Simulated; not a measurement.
TaTe (rock salt, Fm-3m) at seven volumes, the unnamed program at the PBEsol level (PAW), scaled uniformly. One row is withheld.

| V (Å³/atom) | P (GPa) |
|---|---|
| 20.216 | 13.77 |
| 20.883 | 8.36 |
| 21.549 | ? |
| 22.215 | 0.00 |
| 22.882 | -3.27 |
| 23.548 | -6.05 |
| 24.215 | -8.42 |

### Question
Fit the shown pressures and predict the withheld one.

### Answer
Third-order Birch–Murnaghan: P = (3/2)B₀(x^(7/2) − x^(5/2))[1 + (3/4)(B′ − 4)(x − 1)] with x = (V₀/V)^(2/3). Least squares on the six rows gives V₀ = 22.214 Å³/atom, B₀ = 118.2 GPa, B′ = 4.47. At V = 21.549, x = 1.0205 and P = 3.85 GPa. The run itself gave 3.83 GPa.

The start of the workflow was typed in or built on a structure type; neither database checked (COD, Materials Project) lists it. Its standing as an ambient phase is unchecked. The cell was relaxed with PBEsol under the symmetry of its start. At this level the phase is mechanically unstable. The run is not spin-polarised. Its formation energy is positive at this level, so the cell may be metastable or incomplete. Scalar-relativistic: spin–orbit coupling is off unless named, which matters more the heavier the elements.

Potentials: the earlier of the program's two PAW sets. The files were generated under PBE; for other functionals the program regenerates the frozen cores, and for LDA and PBEsol the local potential too.
